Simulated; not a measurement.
Ga2PN (P3m1), relaxed with r²SCAN (plane waves, PAW): a = 3.5145 Å, b = 3.5145 Å, c = 5.8335 Å, α = 90.00°, β = 90.00°, γ = 120.00°.

* **ΔH_f (eV/atom)**: -0.28
* **B₀ by P(V) fit (GPa)**: 115

Question: The same phase is relaxed and computed with PBEsol in the same code. What are the cell and these values now?

Answer: a = b = 3.5026 Å, c = 5.8432 Å, α = β = 90.00°, γ = 120.00°.

* **ΔH_f (eV/atom)**: -0.22
* **B₀ by P(V) fit (GPa)**: 111

Typed or built starts, not in the databases checked: Ga2PN, P3m1 (Ga on 1a, Ga on 1c, P on 1a, N on 1c). All cells were relaxed under the symmetry of their starts (and spin orders); stability against distortions was not tested throughout. Spin–orbit coupling is left out wherever it is not named.

Potentials: the later of the program's two PAW sets.

The program is a plane-wave DFT code.

Formation energies count from the lowest solids of the elements computed at the same level, not from gases.
